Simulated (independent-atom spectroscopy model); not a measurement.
**Mg₂ScCr₃S₈: photoelectron survey**

Material: Mg₂ScCr₃S₈, density 3.042 g/cm³ (from a DFT-relaxed cell). Peak areas are calculated for a homogeneous solid (computed cross sections, dipole angular factors, TPP-2M paths, tabulated binding energies of the elements, no chemical shifts). The TPP-2M gap parameter is set to 0, which shortens the paths if the solid is an insulator. Listed are full shells bound by more than 14 eV, with kinetic energy above 150 eV and area above 1 % of the strongest (a doublet is listed only if both partners pass the cuts on binding and kinetic energy, and then whole if its stronger partner passes 1 %); Auger lines and the 2s levels of N, O and F are left out, and shallow levels are bands in real solids.

Conditions: photon energy 1486.7 eV, 54.7° between source and analyser.

Peaks as binding energy (eV) (assignment, relative intensity): 28.3 (Sc 3p, 4.1), 42.2 (Cr 3p, 21.9), 49.3 (Mg 2p, 4.1), 51.1 (Sc 3s, 2.6), 74.1 (Cr 3s, 11.0), 88.6 (Mg 2s, 7.0), 162.5 (S 2p3/2, 51.4), 163.6 (S 2p1/2, 26.3), 230.9 (S 2s, 64.8), 398.7 (Sc 2p3/2, 20.7), 403.6 (Sc 2p1/2, 10.6), 498.0 (Sc 2s, 13.7), 574.1 (Cr 2p3/2, 100.0), 583.8 (Cr 2p1/2, 51.4), 696.0 (Cr 2s, 47.1), 1303.0 (Mg 1s, 33.7).

Question: How do the shares of the listed intensity compare with the atomic fractions?

Answer: Cr: 49.2 % of the intensity, 21.4 % of the atoms; S: 30.3 % of the intensity, 57.1 % of the atoms; Sc: 11.0 % of the intensity, 7.1 % of the atoms; Mg: 9.5 % of the intensity, 14.3 % of the atoms. Subshell cross sections and mean free paths differ from peak to peak.
